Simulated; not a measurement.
BP:
```
CELL_PARAMETERS angstrom
      5.53237     0.00000     0.00000
      0.00000     5.53237     0.00000
      0.00000     0.00000     3.18736
ATOMIC_POSITIONS crystal
  B  0.17841 0.17841 0.00000
  B  0.82159 0.82159 0.00000
  P  0.81929 0.18071 0.00000
  P  0.18071 0.81929 0.00000
  P  0.68071 0.68071 0.50000
  P  0.31929 0.31929 0.50000
  B  0.32159 0.67841 0.50000
  B  0.67841 0.32159 0.50000
```

x, y and z are the axes in which the lattice vectors are written.

**Question.** Give the high-frequency dielectric tensor and the Born effective charge tensors of the independent atoms from DFPT, the unnamed program at the PBEsol level (PAW).

**Answer.** 
ε∞:
```
9.33  0.00  0.00
0.00  9.33  0.00
0.00  0.00  8.39
```
Z* of atom 1 (B), rows: field, columns: displacement, in e:
```
-0.50   0.10   0.00
 0.10  -0.50   0.00
 0.00   0.00  -0.59
```
Z* of atom 3 (P), rows: field, columns: displacement, in e:
```
 0.50  -0.19   0.00
-0.19   0.50   0.00
 0.00   0.00   0.59
```

Space group P4_2/mnm. The start of the workflow was typed in or built on a structure type; neither database checked (COD, Materials Project) lists it. It is not the phase usual at ambient conditions (space group No. 216). The PBEsol relaxation kept the symmetry of its start; its stability against distortions is not shown here.

Potentials: the earlier of the program's two PAW sets. The files were generated under PBE; for other functionals the program regenerates the frozen cores, and for LDA and PBEsol the local potential too.
